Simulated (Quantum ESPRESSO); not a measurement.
```
BaClF
1.0
    4.41831     0.00000     0.00000
    0.00000     4.41831     0.00000
    0.00000     0.00000     7.28097
Ba Cl F
2 2 2
Direct
  0.00000   0.50000   0.78951
  0.50000   0.00000   0.21049
  0.50000   0.00000   0.64864
  0.00000   0.50000   0.35136
  0.00000   0.00000   0.00000
  0.50000   0.50000   0.00000
```
The cell was made here from a computed Materials Project entry: Ba1 and its equivalents moved by 0.04 Å along (0.00, 0.00, -1.00), space group kept. The parent is BaClF in P4/nmm; whether this form has been observed was not checked. Stability against distortions was not tested.

A lattice sum over point charges, one formal value an element (Ba +2, Cl -1, F -1), with no Sternheimer factor, costs far less than a self-consistent run. Taken along the main axis of each site's self-consistent tensor, it gives:

```json
[
 {"site": "Ba (atoms 1, 2)", "V along that axis, point charges (a.u.)": "0.000"},
 {"site": "Cl (atoms 3, 4)", "V along that axis, point charges (a.u.)": "-0.005"},
 {"site": "F (atoms 5, 6)", "V along that axis, point charges (a.u.)": "0.005"}
]
```

Question: How do the values of PBE PAW (JTH datasets; density from pw.x of a modified build of Quantum ESPRESSO, gradients reconstructed from it by a script) compare?

Answer: 
```json
[
 {"site": "Ba", "Vzz, PAW (a.u.)": "-0.083", "PAW over point charges": "–"},
 {"site": "Cl", "Vzz, PAW (a.u.)": "-0.159", "PAW over point charges": "34"},
 {"site": "F", "Vzz, PAW (a.u.)": "0.047", "PAW over point charges": "9.0"}
]
```
  Cores are frozen. Against all-electron runs on small test molecules, this scheme's |Vzz| missed by −3 to −9 % on Cl, −6 to +4 % (−29 % in KF) on F. Ba had no test against all-electron runs. Spin–orbit coupling is left out, a limit on Ba.
